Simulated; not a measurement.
A starting guess for Pt3W:

```
CELL_PARAMETERS angstrom
      3.88002     0.00000     0.00000
      0.00000     3.88002     0.00000
      0.00000     0.00000     3.88002
ATOMIC_POSITIONS crystal
  Pt 0.00000 0.50000 0.50000
  Pt 0.50000 0.50000 0.00000
  Pt 0.50000 0.00000 0.50000
  W  0.00000 0.00000 0.00000
```

Question: What pressure does DFT-PBEsol with PAW potentials find here?

Answer: 10.9 GPa.

Question: Cell and atoms are relaxed under the start's symmetry. What changes?

Answer: The volume grows by 3.3 % and the energy changes by -16 meV/atom; space group Pm-3m. Structure at the end of this first relaxation, on a coarse k-mesh:
```
CELL_PARAMETERS angstrom
      3.92258     0.00000     0.00000
      0.00000     3.92258     0.00000
      0.00000     0.00000     3.92258
ATOMIC_POSITIONS crystal
  Pt 0.00000 0.50000 0.50000
  Pt 0.50000 0.50000 0.00000
  Pt 0.50000 0.00000 0.50000
  W  0.00000 0.00000 0.00000
```

A made-up cell: these elements were put on the sites of a structure type; neither database checked (COD, Materials Project) lists it. Its standing as an ambient phase is unchecked. The cell was relaxed with PBEsol under the symmetry of its start; whether a distortion lowers the energy is not shown. The run is not spin-polarised. Spin–orbit coupling is left out wherever it is not named.

Potentials: the earlier of the program's two PAW sets. The files were generated under PBE; for other functionals the program regenerates the frozen cores, and for LDA and PBEsol the local potential too.
